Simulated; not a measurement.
Phonons of a relaxed hypothetical structure of TiSi2 by density-functional perturbation theory (low response-accuracy setting, no LO–TO term) at Γ and zone-boundary points with q components 0 or ½ of the primitive reciprocal vectors. Calculation: PBEsol (plane waves to 420 eV, PAW, scalar-relativistic). Γ-centred k-mesh 8×8×8, Fermi–Dirac smearing 0.05 eV. The values are rounded to 5 cm⁻¹; in metals and narrow-gap cells they move by 10 % and more with mesh and smearing.

```xyz
6
Lattice="3.0073 -3.2842 0.0000 3.0073 3.2842 0.0000 0.0000 0.0000 5.0420" Properties=species:S:1:pos:R:3 pbc="T T T"
Ti     3.0073    -1.2176     3.7815
Ti     3.0073     1.2176     1.2605
Si     1.1768     0.0000     0.0000
Si     4.8378     0.0000     2.5210
Si     1.1768     0.0000     2.5210
Si     4.8378     0.0000     0.0000
```

Space group Cmcm (No. 63).

```json
[
 {"q": "Γ", "wavenumbers (cm⁻¹; i marks imaginary)": "0 (×3), 55, 185, 210, 215, 235, 255, 260, 275, 290, 330, 355, 360, 380, 420, 450"},
 {"q": "S (½, 0, 0)", "wavenumbers (cm⁻¹; i marks imaginary)": "20i, 80, 105, 160, 190, 205 (×2), 225, 250, 265, 270, 285, 315, 320, 370, 385, 420, 455"},
 {"q": "Y (½, ½, 0)", "wavenumbers (cm⁻¹; i marks imaginary)": "60i, 95, 190, 195, 200 (×2), 210, 225, 245, 255, 260 (×2), 310, 330, 370, 390, 430, 450"},
 {"q": "Z (0, 0, ½)", "wavenumbers (cm⁻¹; i marks imaginary)": "95 (×2), 140 (×2), 175 (×2), 250 (×2), 280 (×2), 290 (×2), 320 (×2), 350 (×2), 445 (×2)"}
]
```

Problem. What do these wavenumbers say about the structure?

Solution. It is dynamically unstable: imaginary modes at S (½, 0, 0) (20i cm⁻¹), Y (½, ½, 0) (60i cm⁻¹).

Problem. The atoms are displaced along the most unstable mode at Y (½, ½, 0) (largest move 0.15 Å) and cell and atoms are relaxed. What results?

Solution. The pattern moves Ti by 1.00, Si by 0.68 (largest amplitude of each element, relative to the largest of all) and lowers the symmetry to Pnma (No. 62) in a cell of 12 atoms. On relaxation it does not go back: it reaches Imma (No. 74), 0.19 eV/atom below the parent; volume -13.6 %.

Space group Imma (No. 74); a = 3.825 Å, b = 5.693 Å, c = 7.900 Å, α = 90.00°, β = 90.00°, γ = 90.00°

```csv
atom,site,symmetry,x,y,z
Ti,4e,mm2,0.0000,0.2500,0.4168
Si,8h,m..,0.0000,0.5468,0.1465
```
(The calculation used a cell of 6 atoms; values per cell refer to that cell.)

Problem. The atoms are displaced along the most unstable mode at S (½, 0, 0) (largest move 0.15 Å) and cell and atoms are relaxed. What results?

Solution. The pattern moves Ti by 1.00, Si by 0.95 (largest amplitude of each element, relative to the largest of all) and lowers the symmetry to P2₁/m (No. 11) in a cell of 12 atoms. On relaxation it does not go back: it reaches Pmmn (No. 59), 0.27 eV/atom below the parent; volume -5.8 %.

Space group Pmmn, origin choice 1 (No. 59); a = 3.538 Å, b = 5.552 Å, c = 4.777 Å, α = β = γ = 90.00°

```json
[
 {"atom": "Ti", "site": "2b", "symmetry": "mm2", "x": "0.5000", "y": "0.0000", "z": "0.3642"},
 {"atom": "Si", "site": "4e", "symmetry": "m..", "x": "0.0000", "y": "0.2883", "z": "0.1573"}
]
```

No spin polarisation in the result.

The first start was generated by placing the elements on the sites of a structure type. The Cmcm structure above is not the known C49 phase of TiSi2, which has the same space group: in C49 all atoms lie on 4c sites, whereas here Si lies on 8e. Its instability says nothing about C49.
